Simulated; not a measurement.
CeCd$_{2}$ in space group P6/mmm (No. 191; Ce on 1a, Cd on 2d), the unnamed program at the PBE level (PAW), all energies at zero smearing, with the estimated change up to a 700 eV cutoff added, with one set of potentials and settings (totals compare only within such a set). Cell of 3 atoms (1 Ce, 2 Cd): -23085.309 eV.

```csv
element,reference phase,E (eV/atom)
Ce,"Fm-3m, 1 atoms in the cell",-6575.5970
Cd,"P6_3/mmc, 2 atoms in the cell",-8254.4547
```

Formation energy per atom, worked out: (-23085.309 − 1×(-6575.5970) − 2×(-8254.4547))/3 = -0.27 eV/atom (-26 kJ per mol of atoms), at 0 K, without zero-point energy or fitted corrections.

The first step of the workflow began from a Materials Project structure, measured or hypothetical; the Crystallography Open Database copy checked does not list it. Whether it is the stable phase at ambient conditions was not checked. The cell keeps a stress of up to 0.2 GPa. The cell was relaxed with PBE under the symmetry of its start; its stability against distortions is not shown here. The final state is ferromagnetic, chosen from 5 collinear starts compared on coarse meshes (ties went to the first, and starts can fall back to one state), not a proven ground state. The 4f shell is in the valence, and the state reached may lie above the lowest one. No Hubbard U is applied. The references are the lowest solids computed at this level, not always the standard phases; that of fcc Ce is a non-magnetic state. Spin–orbit coupling is left out wherever it is not named.

Potentials: the later of the program's two PAW sets.
